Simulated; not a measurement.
Au2Ir:
```yaml
crystal:
  lattice:
    - [4.62070, 0.00000, 0.00000]
    - [-2.31035, 4.00165, 0.00000]
    - [0.00000, 0.00000, 26.00000]
  atoms:
    - { symbol: Au, position: [0.33333, 0.66667, 0.50000] }
    - { symbol: Au, position: [0.66667, 0.33333, 0.50000] }
    - { symbol: Ir, position: [0.00000, 0.00000, 0.50000] }
```
The layer is periodic in x and y and isolated along z.

Relaxed with PBE.

### Question
All from PBE in a plane-wave PAW code, unless another level is named. Give the electronic character.

### Answer
metallic.

### Question
Predict the work function.

### Answer
5.92 eV.

### Question
Predict the gap with spin–orbit coupling.

### Answer
none.

Space group P6/mmm. The layer was typed in or built on a layer type; whether it exists free-standing was not checked. It is flat by the symmetry kept. Symmetry was held in the PBE relaxation; its stability against distortions is not shown here. No spin polarisation was allowed. Spin–orbit coupling is left out wherever it is not named.

Potentials: the later of the program's two PAW sets.
